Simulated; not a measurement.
Starting cell, SnS$_{2}$ (CdI2 type):

```
SnS2
1.0
    7.33890     0.00000     0.00000
   -1.83473     3.17784     0.00000
    0.00000     0.00000     5.80763
Sn S
2 4
Direct
  0.00000   0.00000   0.00000
  0.50000   0.00000   0.00000
  0.16667   0.66667   0.25455
  0.66667   0.66667   0.25455
  0.33333   0.33333   0.74545
  0.83333   0.33333   0.74545
```

In this cell atom 1 (Sn, nearest neighbour S at 2.583 Å; its periodic images, 3.7 Å or more away, move with it) is moved by s along Cartesian z, unit vector (0.000, 0.000, 1.000); all other atoms and the cell stay fixed.

The numbers are results of PBE-D3(BJ) (plane waves to 420 eV, PAW, scalar-relativistic), not measurements. k mesh 4×8×5 (Γ-centred), Fermi-Dirac smearing 0.05 eV. The energy includes the smearing's −TS. SnS2 was relaxed with its symmetry unable to fall. The PAW data are the program's earlier set. The zero of ΔE is the undisplaced structure.

```csv
s (Å),ΔE (meV/cell)
-0.260,401
-0.208,258
-0.156,withheld
-0.104,65
-0.052,16
0.000,0
0.052,16
0.104,65
0.156,withheld
0.208,258
0.260,401
```

Task: Fit an even polynomial form (powers 2, 4) to the given rows and predict ΔE at s = 0.156.

Result: Least squares on the 9 given rows: ΔE = (6018)·s² + (-1277)·s⁴, in meV/cell with s in Å; root-mean-square residual 0.1 meV/cell. At 0.156 the fit gives 146 meV/cell; the calculation gives 146 meV/cell, the same to the digits shown. The quadratic term alone would give 146 meV/cell.

(For displaced atoms, the force is minus the slope of the energy, and its curvature is a force constant, which sets phonon frequencies.)
